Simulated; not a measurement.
CuI (wurtzite, space group No. 186) at seven volumes, PBEsol in a plane-wave PAW code, shape and atoms relaxed at each. One row is withheld.

```
V (Å³/atom)  P (GPa)  gap on the k-mesh (eV)
-----------  -------  ----------------------
23.824          5.90                    1.50
24.610             ?                       ?
25.395          1.62                    1.31
26.180          0.00                    1.22
26.966         -1.34                    1.13
27.751         -2.45                    1.06
28.537         -3.37                    0.99
```

Q: Fit the shown pressures and predict the withheld one.

A: P = (3/2)B₀(x^(7/2) − x^(5/2))[1 + (3/4)(B′ − 4)(x − 1)] with x = (V₀/V)^(2/3). Least squares on the six rows gives V₀ = 26.181 Å³/atom, B₀ = 48.9 GPa, B′ = 5.19. At V = 24.610, x = 1.0421 and P = 3.55 GPa. The run itself gave 3.56 GPa.

Q: Do the same for the gap.

A: A parabola in y = ln(V/V₀) gives E_g = 1.22 + (-2.8)y + (2)y² eV; at y = -0.0619 that is 1.40 eV. The run gave 1.40 eV.

Space group P6_3mc (wurtzite). The workflow started from a Materials Project entry (that database holds measured and hypothetical structures alike); the Crystallography Open Database files this formula in space group No. 186, but the cells were not matched. It is not the phase usual at ambient conditions (space group No. 216). The PBEsol relaxation kept the symmetry of its start; whether a distortion lowers the energy is not shown. The run is not spin-polarised. Spin–orbit coupling is left out wherever it is not named.

Potentials: the later of the program's two PAW sets.
